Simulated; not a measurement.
Values for one crystal, relaxed and computed with an electronic-structure code at the r²SCAN level (PAW); other levels are named.

* **Volume per atom**: 21.92 Å³
* **Band gap**: 1.44 eV (indirect)
* **Static dielectric constant ε0 (ions relaxed, cell fixed)**: 16.0 (xx = yy), 20.3 (zz)
* **Debye temperature from the elastic constants**: 228 K
* **Smallest direct gap on the standard path**: 1.75 eV
* **Dynamical stability on the path**: stable (no imaginary branch)
* **Largest static χ(2) component**: 70 pm/V

Question: Which of these materials gives this?
A) LaN, P6_3mc (La on 2b, N on 2b)
B) YN, rock salt
C) Ta3N5, Cmcm (Pearson symbol oS32)
D) Ba3ZnN2O, P4/mmm (Pearson symbol tP7)

Answer: A, LaN, P6_3mc (La on 2b, N on 2b)

The first step of the workflow began from a Materials Project structure, measured or hypothetical; the Crystallography Open Database copy checked does not list it. COD files the formula under space group No. 225. Whether it is the stable phase at ambient conditions was not checked. Symmetry was held in the r²SCAN relaxation. Spin–orbit coupling is left out wherever it is not named.

Potentials: the later of the program's two PAW sets.
